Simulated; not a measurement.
Question: MoSe$_{2}$ (CdI2 type, space group No. 164) is relaxed with plane-wave PAW PBE. What lattice parameters of the conventional cell result?

Answer: a = 3.288 Å, c = 7.308 Å.

Question: Give the free coordinates with the occupied sites.

Answer: In one choice of origin and axes:

| atom | site | symmetry | x | y | z |
|---|---|---|---|---|---|
| Mo | 1a | -3m. | 0.0000 | 0.0000 | 0.0000 |
| Se | 2d | 3m. | 0.3333 | 0.6667 | 0.2353 |

Question: Is it a metal or does it have a gap at this level?

Answer: No gap at this level.

Space group P-3m1 (CdI2 type). A made-up cell: these elements were put on the sites of a structure type; the Crystallography Open Database copy checked does not list it. It is not the phase usual at ambient conditions (space group No. 194). The PBE relaxation kept the symmetry of its start; its stability against distortions is not shown here. No spin polarisation was allowed. A crystal of weakly bound layers computed without a dispersion correction: the cell and the soft elastic constants depend strongly on that. Spin–orbit coupling is left out wherever it is not named.

Potentials: the later of the program's two PAW sets.
